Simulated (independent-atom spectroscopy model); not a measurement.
# X-ray reflectivity of ZnO / MgO

Simulated: specular X-ray reflectivity by Parratt recursion with Névot-Croce roughness and Henke factors; no beam divergence or background; θ is the grazing angle of incidence, not 2θ. Photon energy 10000 eV; layers from the top.

```csv
layer,density (g/cm³),thickness (nm),roughness of its top (nm)
ZnO,5.23,13,0.13
MgO,3.58,substrate,0.74
```

(θ (°), log₁₀ R): (0.100, -0.04), (0.150, -0.07), (0.200, -0.12), (0.250, -0.45), (0.300, -0.94), (0.350, -1.61), (0.400, -1.98), (0.450, -2.00), (0.500, -2.15), (0.550, -2.47), (0.600, -2.80), (0.650, -2.89), (0.700, -2.87), (0.750, -2.96), (0.800, -3.18), (0.850, -3.41), (0.900, -3.50), (0.950, -3.48), (1.000, -3.53), (1.050, -3.66), (1.100, -3.83), (1.150, -3.93), (1.200, -3.95), (1.250, -3.97), (1.300, -4.06), (1.350, -4.18), (1.400, -4.27), (1.450, -4.31), (1.500, -4.34), (1.550, -4.39), (1.600, -4.48), (1.650, -4.56), (1.700, -4.61), (1.750, -4.64), (1.800, -4.69), (1.850, -4.75), (1.900, -4.81), (1.950, -4.86), (2.000, -4.91), (2.050, -4.95), (2.100, -4.99), (2.150, -5.04), (2.200, -5.09), (2.250, -5.14), (2.300, -5.18), (2.350, -5.22), (2.400, -5.26), (2.450, -5.31), (2.500, -5.35), (2.550, -5.39)

The reflectivity stays below one half from 0.25° on. Away from its ends the grid shows no minima deeper than 0.02 in log₁₀ R, and log₁₀ R is -5.4 at 2.55°.
